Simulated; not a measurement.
Input and command of a calculation (plane waves; scalar-relativistic PAW potentials unless the input names others):

```yaml
crystal:
  lattice:
    - [10.4725819639, 0.0, 0.0]
    - [-5.236290982, 9.069522024, 0.0]
    - [0.0, 0.0, 2.980694363]
  atoms:
    - { symbol: Zn, position: [0.3333333333, 0.6666666667, 0.25] }
    - { symbol: Zn, position: [0.6666666667, 0.3333333333, 0.75] }
    - { symbol: Cl, position: [0.7235174345, 0.1822580568, 0.25] }
    - { symbol: Cl, position: [0.5412593777, 0.7235174345, 0.75] }
    - { symbol: Cl, position: [0.2764825655, 0.8177419432, 0.75] }
    - { symbol: Cl, position: [0.4587406223, 0.2764825655, 0.25] }
    - { symbol: Cl, position: [0.8177419432, 0.5412593777, 0.25] }
    - { symbol: Cl, position: [0.1822580568, 0.4587406223, 0.75] }
basis:
  ecutwfc: "400 K"
kpoints:
  mp_grid: { grid: [6, 6, 12] }
hamiltonian:
  xc: pbe
scf:
  occupations: { method: gaussian, width: 0.1 }
  max_iter: 50
output:
  forces: true
  eigenvalues: true
  stress: true
```

```bash
dft run input.yaml --threads 1 --pin off --max-ram 2560MiB --backend cpu --events-out ev --progress --plain --runs-dir out
```

**Question.** What will the program do with this input?

**Answer.** The program refuses it, because of a cutoff in the wrong unit (basis.ecutwfc: 420 → "400 K"). With the sound run's settings it is accepted.

Abridged log:
```
Error: inconsistent input (basis.ecutwfc, kpoints): the smallest per-k basis holds n_pw = 0 plane waves (k-point 1, counted from 0 among those solved) but the deck needs at least 34 band(s) per channel, and no run solves more bands than the smallest per-k basis has plane waves; raise basis.ecutwfc until the smallest per-k basis, which caps the automatic band count, holds at least 34 plane waves
```